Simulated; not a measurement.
Ba₂CaMoO₆ in space group Fm-3m (No. 225; Ba on 8c, Ca on 4a, Mo on 4b, O on 24e) under volume change, plane-wave PAW r²SCAN, atoms relaxed at each volume in a fixed cubic cell.

```csv
V (Å³/atom),E − E(relaxed) (meV/atom),P (GPa),gap on the k-mesh (eV)
13.439,55.3,14.58,2.66
13.882,23.1,8.86,2.60
14.325,5.5,4.05,2.55
14.768,0.0,0.01,2.50
15.211,4.8,-3.38,2.46
15.654,18.2,-6.22,2.42
16.097,38.7,-8.59,2.38
```

**Question.** What does a third-order Birch–Murnaghan fit give for V₀, B₀ and B′?

**Answer.** V₀ = 14.77 Å³/atom, B₀ = 123 GPa, B′ = 4.8.

**Question.** How does the gap respond to pressure near equilibrium?

**Answer.** dE_g/d ln V ≈ -1.5 eV, so dE_g/dP = −(dE_g/d ln V)/B₀ ≈ 12 meV/GPa (for the gap sampled on this mesh).

The workflow started from a Materials Project entry (that database holds measured and hypothetical structures alike); the Crystallography Open Database files this formula in space group No. 225, but the cells were not matched. Whether it is the stable phase at ambient conditions was not checked. The r²SCAN relaxation kept the symmetry of its start; its stability against distortions is not shown here. The run is not spin-polarised. No Hubbard U is applied. Spin–orbit coupling is left out wherever it is not named.

Potentials: the later of the program's two PAW sets.
